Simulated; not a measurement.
LaScO2F in space group P4/mmm (No. 123; La on 1d, Sc on 1a, O on 2f, F on 1b) under volume change, the unnamed program at the PBEsol level (PAW), shape and atoms relaxed at each volume.

| V (Å³/atom) | E − E(relaxed) (meV/atom) | P (GPa) |
|---|---|---|
| 12.253 | ___ | ___ |
| 12.657 | 24.1 | 10.10 |
| 13.061 | 5.7 | 4.63 |
| 13.465 | 0.0 | 0.00 |
| 13.869 | 5.1 | -3.93 |
| 14.273 | ___ | ___ |
| 14.677 | 41.2 | -10.07 |

**Question.** What belongs in the gaps?

**Answer.** 
- 12.253, E − E(relaxed) (meV/atom): 57.4
- 12.253, P (GPa): 16.55
- 14.273, E − E(relaxed) (meV/atom): 19.3
- 14.273, P (GPa): -7.25

**Question.** What does a third-order Birch–Murnaghan fit give for V₀, B₀ and B′?

**Answer.** V₀ = 13.47 Å³/atom, B₀ = 142 GPa, B′ = 4.5.

The start of the workflow was typed in or built on a structure type; neither database checked (COD, Materials Project) lists it. Its standing as an ambient phase is unchecked. The PBEsol relaxation kept the symmetry of its start. At this level the phase is dynamically unstable (imaginary phonons). No spin polarisation was allowed. The volume moved by -21 % from the start of the relaxation. Spin–orbit coupling is left out wherever it is not named.

Potentials: the earlier of the program's two PAW sets. The files were generated under PBE; for other functionals the program regenerates the frozen cores, and for LDA and PBEsol the local potential too.
